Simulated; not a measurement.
AlBW in space group Cmcm (No. 63; Al on 4c, B on 4c, W on 4c) at seven volumes, plane-wave PAW LDA, shape and atoms relaxed at each. One row is withheld.

```csv
V (Å³/atom),P (GPa)
10.240,28.74
10.578,17.57
10.916,8.06
11.253,-0.01
11.591,?
11.928,-12.52
12.266,-17.21
```

Fit the shown pressures and predict the withheld one.

Third-order Birch–Murnaghan: P = (3/2)B₀(x^(7/2) − x^(5/2))[1 + (3/4)(B′ − 4)(x − 1)] with x = (V₀/V)^(2/3). Least squares on the six rows gives V₀ = 11.254 Å³/atom, B₀ = 244.8 GPa, B′ = 4.62. At V = 11.591, x = 0.9805 and P = -6.75 GPa. The run itself gave -6.82 GPa.

The first step of the workflow began from a Materials Project structure, measured or hypothetical; the Crystallography Open Database files this formula in space group No. 63, but the cells were not matched. Whether it is the stable phase at ambient conditions was not checked. The LDA relaxation kept the symmetry of its start; whether a distortion lowers the energy is not shown. No spin polarisation was allowed. Spin–orbit coupling is left out wherever it is not named.

Potentials: the later of the program's two PAW sets.
